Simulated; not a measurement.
A run. Input:

Input:
```yaml
crystal:
  lattice:
    - [3.5713225662, -2.5101862128, 0.0]
    - [3.5713225662, 2.5101862128, 0.0]
    - [0.0, 0.0, 7.1520303946]
  atoms:
    - { symbol: Ba, position: [0.7502732754, 0.2497267246, 0.25] }
    - { symbol: Ba, position: [0.2497267246, 0.7502732754, 0.75] }
kpoints:
  mp_grid: { grid: [10, 10, 6] }
hamiltonian:
  xc: r2scan
  dispersion: d4
  pseudopotentials: { kind: paw }
scf:
  occupations: { method: gaussian, width: 0.1 }
relax:
  f_tol: 0.01
  max_steps: 60
  cell: { stress_tol: 0.004 }
output: { eigenvalues: true }
```

Output (shortened):

```
Pseudopotential: Ba, paw, valence charge 10
Functional definition: r2SCAN
Crystal: 2 atoms, lattice volume = 128.231 Å³
Basis set: ecut = 500 eV, 3223 PW (Γ), exchange–correlation on 128×128×216 points (64 copies of the dense FFT grid, shifted against one another)
Bands: 14, of which v1, the nominal top of the filled ones, is band 10 counted from 1 (9 counted from 0)
Symmetry: 8 space group operations
Space group: Cmcm (ITA 63), of the structure as read, at distance tolerance 5.0e-5 Å
k-points: 124 of 600
SCF 1 converged in 7 iterations: F = -11929.013898 eV  dr2 = 6.43e-9
relax step   1: F+E_penalty+E_count = -11929.01389765 eV  Δ(F+E_penalty+E_count) = +0.000e0 eV  max|allowed force component| = 1.593e-3 eV/Å  Δτ_max = 0.0000 Å  P = +0.020 GPa  Ω = 128.231 Å³  (7 SCF iters, dr2 threshold 1.00e-7 eV, accepted)
Crystal: 2 atoms, lattice volume = 128.311 Å³
Basis set: ecut = 500 eV, 3231 PW (Γ), exchange–correlation on 128×128×216 points (64 copies of the dense FFT grid, shifted against one another)
SCF 2 converged in 4 iterations: F = -11929.013951 eV  dr2 = 5.98e-9
relax step   2: F+E_penalty+E_count = -11929.01395071 eV  Δ(F+E_penalty+E_count) = -5.306e-5 eV  max|allowed force component| = 8.862e-4 eV/Å  Δτ_max = 0.0006 Å  P = +0.014 GPa  Ω = 128.311 Å³  energy of the carried Pulay correction = -8.813e-7 eV  (4 SCF …
Crystal: 2 atoms, lattice volume = 128.596 Å³
Basis set: ecut = 500 eV, 3235 PW (Γ), exchange–correlation on 128×128×216 points (64 copies of the dense FFT grid, shifted against one another)
SCF 3 converged in 6 iterations: F = -11929.014062 eV  dr2 = 1.08e-9
relax step   3: F+E_penalty+E_count = -11929.01406174 eV  Δ(F+E_penalty+E_count) = -1.110e-4 eV  max|allowed force component| = 1.045e-3 eV/Å  Δτ_max = 0.0002 Å  P = -0.005 GPa  Ω = 128.596 Å³  energy of the carried Pulay correction = -4.007e-6 eV  (6 SCF …
Crystal: 2 atoms, lattice volume = 128.522 Å³
SCF 4 converged in 7 iterations: F = -11929.014077 eV  dr2 = 3.45e-10
relax step   4: F+E_penalty+E_count = -11929.01407746 eV  Δ(F+E_penalty+E_count) = -1.572e-5 eV  max|allowed force component| = 5.287e-5 eV/Å  Δτ_max = 0.0009 Å  P =  0.000 GPa  Ω = 128.522 Å³  energy of the carried Pulay correction = -3.124e-6 eV  (7 SCF …
Crystal: 2 atoms, lattice volume = 128.512 Å³
SCF 5 converged in 10 iterations: F = -11929.014078 eV  dr2 = 2.75e-14
relax step   5: F+E_penalty+E_count = -11929.01407831 eV  Δ(F+E_penalty+E_count) = -8.462e-7 eV  max|allowed force component| = 3.195e-4 eV/Å  Δτ_max = 0.0002 Å  P = +0.000 GPa  Ω = 128.512 Å³  energy of the carried Pulay correction = -2.992e-6 eV  (10 SCF iters, accepted)
Crystal: 2 atoms, lattice volume = 128.512 Å³
SCF 6 converged in 7 iterations: F = -11929.014082 eV  dr2 = 1.33e-14
relax step   6: F+E_penalty+E_count = -11929.01408186 eV  Δ(F+E_penalty+E_count) = -3.553e-6 eV  max|allowed force component| = 3.196e-4 eV/Å  Δτ_max = 0.0000 Å  P = +0.000 GPa  Ω = 128.512 Å³  stress off target by 5.21e-4 GPa  SCF on the basis re-selected at …
SCF converged after 7 iterations
Stability not checked: this state was not tested for a lower state beside it, because too few of the mixer's solves of this state at the end of the SCF gave a …
Free energy (F): -11929.014082 eV
Harris-Foulkes:  -11929.014082 eV  (|F-HF|=0.00e0)
Internal energy: -11929.002505 eV  (E = F + TS)
E sigma→0 (E₀):  -11929.008294 eV
Entropy (-TS):   -0.011577 eV (-5.788 meV/atom)
Fermi energy:    5.750298 eV
--- Per-component energies (eV) ---
  E_band       = -183.512649
  E_kinetic    = 332.436968
  E_local      = -761.104564  (includes V_loc(G=0)·N_el)
  E_nonlocal   = 111.639120
  E_hartree    = 239.564580
  E_xc         = -309.977831
  E_vxc        = -289.387406  (∫ρ·V_xc dr)
  E_paw        = -10503.175630  (= ΣΔE_a)
  E_vpaw       = -70.610885  (= ΣTr[D̂ρ^β])
  E_aug_tail   = -0.000002  (compensation charges beyond the density's cutoff)
  E_vtau       = 14.384959  (kinetic-family band-sum trace: ∫τ·v_τ [+ j·A + Jᵃ·Aᵃ] dr)
  E_ewald      = -1038.436006
  E_disp       = -0.089973  (pairwise vdW)
  E_core_change = 0.140832  (= ΣΔE_core)
  E_smearing   = -0.011577  (= −TS)
  E_closure    =  0.000000  (closes the sum)
  Σ components = -11929.014082   (vs F -11929.014082, Δ=0.00e0)
--- Forces (eV/Å), atoms counted from 1 ---
  atom   1  Ba     0.00000000     0.00031959     0.00000000
  atom   2  Ba     0.00000000    -0.00031959     0.00000000
  max |Σ_I F_I| component: 0.0 eV/Å
--- Stress (GPa, compression-positive) ---
       -0.000022       0.000000       0.000000
        0.000000       0.000128       0.000000
        0.000000       0.000000       0.000521
  P = ⅓ Tr σ = 0.0002 GPa (0.002 kbar)
--- Band table (eV; the first three rows and the last of 124) ---
  k-point 0: bands = ["-24.1632", "-24.1204", "-9.1680", "-8.8618", "-8.7293", "-8.7249", "-8.7249", "-8.7234", "2.9089", "4.9064", "6.6386", "6.8879", "7.8587", "7.8856"]
  k-point 1: bands = ["-24.1604", "-24.1233", "-9.1402", "-8.8529", "-8.7567", "-8.7343", "-8.7289", "-8.7238", "3.0416", "4.8217", "6.6972", "6.7755", "7.7356", "7.7968"]
  k-point 2: bands = ["-24.1526", "-24.1311", "-9.0630", "-8.8418", "-8.8282", "-8.7598", "-8.7278", "-8.7248", "3.4154", "4.4911", "6.7330", "6.8676", "7.4489", "7.4523"]
  k-point 123: bands = ["-24.1040", "-24.1040", "-9.1018", "-9.1018", "-8.9483", "-8.9483", "-8.8796", "-8.8796", "5.5064", "5.5064", "5.8792", "5.8792", "7.7273", "7.7273"]
--- Relaxed structure (5 steps of the walk, 5 accepted, 1 SCFs on fresh bases) ---
  F+E_penalty+E_count = -11929.01408186 eV   max|allowed force component| = 3.196e-4 eV/Å   (the final SCF, on the basis selected at the relaxed cell)
  cell:  # Å, volume = 128.5121 Å³
    - [3.5589492698902316, -2.5268021694619462, 0.0]
    - [3.5589492698902316, 2.5268021694619462, 0.0]
    - [0.0, 0.0, 7.145306069108634]
  atoms:
    - { symbol: Ba, position: [0.7500546346699235, 0.2499453653300765, 0.24999999999999997] }
    - { symbol: Ba, position: [0.2499453653300765, 0.7500546346699235, 0.7499999999999999] }
```

Cost: about 2.5 core-minutes (a rough figure) on shared cores.

Space group Cmcm (nearly bcc (W type)). The cell lies within 0.08 Å of space group Im-3m (bcc (W type)), and the lower symmetry was already there in the starting structure. The r²SCAN+D4 relaxation kept the symmetry of its start. The pairwise dispersion correction was not fitted to metals. Point labels and valley counts follow the cell and symmetry of the run, lower than the named group. Spin–orbit coupling is left out wherever it is not named.

Potentials: the later of the program's two PAW sets.

The program is a plane-wave DFT code.
